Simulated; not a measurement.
## Sr3Ca: what symmetry allows forces and stress to be

```
Sr Ca
1.0
     5.98875    0.00000    0.00000
     0.00000    5.98875    0.00000
     0.00000    0.00000    5.98875
Sr Ca
3 1
Direct
  0.00000 0.50000 0.50000
  0.50000 0.00000 0.50000
  0.50000 0.50000 0.03757
  0.00000 0.00000 0.00000
```

These are results of DFT PBEsol, scalar-relativistic, plane waves, PAW, not measurements.

Cutoff 420 eV; k points 6×6×6 on the computed 4-atom cell (Γ-centred); Gaussian smearing, width 0.10 eV; no spin polarisation.

This distorted cell has space group P4mm, with 8 operations.

Q: Without a calculation: in which directions can each atom feel a force?

A: A force must be left unchanged by every operation that keeps its atom in place, so it lies in the space that those operations leave fixed. Atoms that the group maps onto each other feel forces of one size.
| atom | site symmetry | operations at the site | equivalent to atom | allowed force (Cartesian) |
| --- | --- | --- | --- | --- |
| Sr1 | 2mm. | 4 | 1 | along (0.00, 0.00, 1.00) |
| Sr2 | 2mm. | 4 | 1 | along (0.00, 0.00, 1.00) |
| Sr3 | 4mm | 8 | 3 | along (0.00, 0.00, 1.00) |
| Ca4 | 4mm | 8 | 4 | along (0.00, 0.00, 1.00) |

That leaves 3 independent force components of 12, tied by 1 condition that the forces sum to zero, so 2 remain. A relaxation in this cell that keeps the symmetry moves the atoms in these directions alone.

Q: And the stress tensor?

A: It must be invariant under the point group, which leaves 2 independent components: yz, xz, xy vanish; xx = yy.

Q: Do the computed values obey this?

A: Yes. Forces (eV/Å):
```
Sr1  0.000  0.000  0.189
Sr2  0.000  0.000  0.189
Sr3  0.000  0.000 -0.433
Ca4  0.000  0.000  0.055
```

Stress (GPa, compression positive, xx yy zz yz xz xy): -0.99 -0.99 -1.00 0.00 0.00 0.00. The program imposes the same operations on density, forces and stress, so this confirms the analysis and is no independent test of the calculation.

The PBEsol single point behind this (4 atoms in its input) took 26 s of wall time on one thread (processor not recorded). The program was a development build.
